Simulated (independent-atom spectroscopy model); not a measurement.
Simulated microprobe data: single-scattering Monte Carlo (8000 tracks, Dirac elastic cross sections, Joy-Luo stopping), k-ratios against notional pure-element standards, absorption on the way out, no fluorescence or Coster-Kronig feeding. H to Be give no line.

Task: At 15 keV and take-off angle 52.5° a compound of density 10.759 g/cm³ gives the k-ratios Ga Lα 0.354, Pt Mα 0.484. It holds only these elements. What is its simplest formula?

Result: The composition follows by iterating the matrix correction: Ga₂Pt, with mass fractions Ga 41.7 %, Pt 58.3 %. The matrix corrections, mass fraction over k-ratio, are Ga 1.18, Pt 1.20; the escaping fractions of the generated X-rays are Ga 0.57, Pt 0.72.

Run: 0.56 s of CPU time on 1 thread of Intel(R) Xeon(R) Processor @ 2.60GHz (shared host), peak memory 0.87 GiB. The time includes the standards where they had not yet been cached.
